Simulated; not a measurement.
TaP:
```yaml
crystal:
  lattice:
    - [-1.65489, 1.65489, 5.63704]
    - [1.65489, -1.65489, 5.63704]
    - [1.65489, 1.65489, -5.63704]
  atoms:
    - { symbol: Ta, position: [0.99937, 0.49937, 0.50000] }
    - { symbol: Ta, position: [0.24937, 0.24937, 0.00000] }
    - { symbol: P, position: [0.41663, 0.91663, 0.50000] }
    - { symbol: P, position: [0.66663, 0.66663, 0.00000] }
```

Relaxed with PBEsol.

Task: Decompose the optical modes at the zone centre into irreducible representations, and say which are infrared and Raman allowed.

Result: Point group 4mm: Γ_opt = A1 + 2B1 + 3E. Infrared: A1, E. Raman: A1, B1, E.

Task: Assign frequencies (DFPT, the unnamed program at the PBEsol level (PAW)).

Result: E 145, B1 188, E 334, A1 371, E 381, B1 410 cm⁻¹.

Subscripts of B labels follow the axes of the standard setting.

Space group I4_1md. The first step of the workflow began from a Materials Project structure, measured or hypothetical; the Crystallography Open Database copy checked does not list it. COD files the formula under space group No. 141, so this cell is another polymorph or a model. Its standing as an ambient phase is unchecked. The cell was relaxed with PBEsol under the symmetry of its start; of distortions, only those at the zone centre were tested. The run is not spin-polarised. A small band overlap can be real or an error of a semilocal functional. As this level gives no gap, phonon frequencies hold no LO–TO term and depend on the k-mesh and smearing (Fermi–Dirac, 0.1 eV here). Spin–orbit coupling is left out wherever it is not named.

Potentials: the later of the program's two PAW sets.
